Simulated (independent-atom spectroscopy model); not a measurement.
# Hf₄NiRh: electron backscattering and penetration

Material: Hf₄NiRh, density 12.914 g/cm³ (from a DFT-relaxed cell). Monte Carlo simulation with 6000 electron tracks, free-atom Dirac elastic cross sections and the Joy-Luo stopping power; no straggling, secondaries or channelling.

Input settings:

```yaml
task: "sem"
elements: ["Hf", "Ni", "Rh"]
counts: [4, 1, 1]
density: 12.914   # g/cm^3
beam_energy: [2, 5, 50]   # keV
tilt: 30   # deg
```

Beam tilt 30° from the normal.

```
beam (keV)  backscatter coefficient  mean exit energy / beam energy  depth holding 99 % of tracks (nm)  median deposition depth (nm)  radius holding 90 % of exits (nm)
         2                     0.46                            0.73                                 28                           7.2                                 13
         5                     0.45                            0.74                                 93                            25                                 47
        50                     0.51                            0.78                               3200                           900                               1700
```

Run: 1.7 s of CPU time on 1 thread of Intel(R) Xeon(R) Processor @ 2.60GHz (shared host), peak memory 0.87 GiB.
